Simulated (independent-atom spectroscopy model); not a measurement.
Calculated: specular X-ray reflectivity by Parratt recursion with Névot-Croce roughness and Henke factors; no beam divergence or background; θ is the grazing angle of incidence, not 2θ. Photon energy 10000 eV (λ = 1.2398 Å).

Problem. A film of SiO₂ lies on GaN (density 6.15 g/cm³, roughness 0.46 nm). What thickness, density and surface roughness give this curve?

```
θ (°)  log₁₀ R
  0.1     0.00
 0.15    -0.01
  0.2    -0.02
 0.25    -0.05
  0.3    -1.38
 0.35    -2.11
  0.4    -2.26
 0.45    -2.29
  0.5    -2.35
 0.55    -2.46
  0.6    -2.62
 0.65    -2.83
  0.7    -3.11
 0.75    -3.46
  0.8    -3.94
 0.85    -4.54
  0.9    -4.59
 0.95    -4.25
    1    -4.06
 1.05    -3.99
  1.1    -3.99
 1.15    -4.07
  1.2    -4.21
 1.25    -4.42
  1.3    -4.72
 1.35    -5.15
  1.4    -5.80
 1.45    -6.08
  1.5    -5.57
 1.55    -5.29
  1.6    -5.16
 1.65    -5.13
  1.7    -5.18
 1.75    -5.29
  1.8    -5.47
 1.85    -5.73
  1.9    -6.12
 1.95    -6.75
    2    -7.68
 2.05    -6.88
  2.1    -6.47
 2.15    -6.29
  2.2    -6.23
 2.25    -6.25
  2.3    -6.34
 2.35    -6.49
  2.4    -6.73
 2.45    -7.08
  2.5    -7.63
 2.55    -8.98
  2.6    -8.34
 2.65    -7.71
  2.7    -7.46
 2.75    -7.37
  2.8    -7.36
 2.85    -7.44
  2.9    -7.58
 2.95    -7.79
    3    -8.10
 3.05    -8.56
```

Solution. The curve was made with thickness 6.25 nm, density 1.97 g/cm³ and roughness 0.41 nm. In a fit the fringe spacing fixes the thickness, the fringe contrast the density (the film is lighter than the substrate, whose critical angle can dominate), and the decay at high angle the roughness. Three successive clear minima on this grid, from 1.45° to 2.55°, give λ/(2Δsin θ) ≈ 6.5 nm without a refraction correction.
